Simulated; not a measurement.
**CaTiSe₂, first-principles data**

CaTiSe₂:
```xyz
4
Lattice="3.7680 0.0000 0.0000 -1.8840 3.2632 0.0000 0.0000 0.0000 6.7362" Properties=species:S:1:pos:R:3 pbc="T T T"
Se     1.8840     1.0877     5.2401
Ti     0.0000     0.0000     0.0000
Se     0.0000     2.1755     1.4962
Ca     0.0000     0.0000     3.3681
```

Space group P-3m1 (No. 164); conventional cell a = b = 3.768 Å, c = 6.736 Å, α = β = 90.00°, γ = 120.00°.

Method: the unnamed program at the PBE+D3(BJ) level (PAW). Geometry: relaxed at this level of theory. Other levels are named where they apply.

**Cell and energy**

- Volume per atom = 20.71 Å³
- Density = 4.93 g/cm³
- Formation energy from the elements (no fitted shifts) = -1418 meV/atom

**Electronic structure**

- Electronic character: metallic (no gap)
- Density of states at the Fermi level: 0.66 states/eV per atom (mean over ±0.08 eV)
- Gap with spin–orbit coupling: none (metallic)

**Mechanics**

- Bulk modulus (Birch–Murnaghan fit) = 76.0 GPa
- Pressure derivative B′ = 4.2
- Elastic constants (relaxed ions, GPa) = C11 = 113, C12 = 46.3, C13 = 59.8, C14 = 5.3, C33 = 145, C44 = 69.7
- Mechanical stability = stable (all eigenvalues of C positive)
- Hill bulk and shear moduli = 76.9 and 45.0 GPa
- Young's modulus = 113 GPa
- Poisson's ratio = 0.26
- Debye temperature from the elastic constants = 364 K

**Phonons**

- Highest zone-centre frequency: 274 cm⁻¹
- Zone-centre stability: no imaginary mode at Γ

**Charges**

Bader charges: Se -1.33, Ti +1.35, Ca +1.32 e

A made-up cell: these elements were put on the sites of a structure type; neither database checked (COD, Materials Project) lists it. Its standing as an ambient phase is unchecked. Symmetry was held in the PBE+D3(BJ) relaxation. No spin polarisation was allowed. As this level gives no gap, shear constants depend on the k-mesh and smearing (Fermi–Dirac, 0.1 eV here). As this level gives no gap, phonon frequencies hold no LO–TO term and depend on the k-mesh and smearing (Fermi–Dirac, 0.1 eV here). The references are the lowest solids computed at this level, not always the standard phases. Scalar-relativistic: spin–orbit coupling is off unless named, which matters more the heavier the elements.

Potentials: the later of the program's two PAW sets.
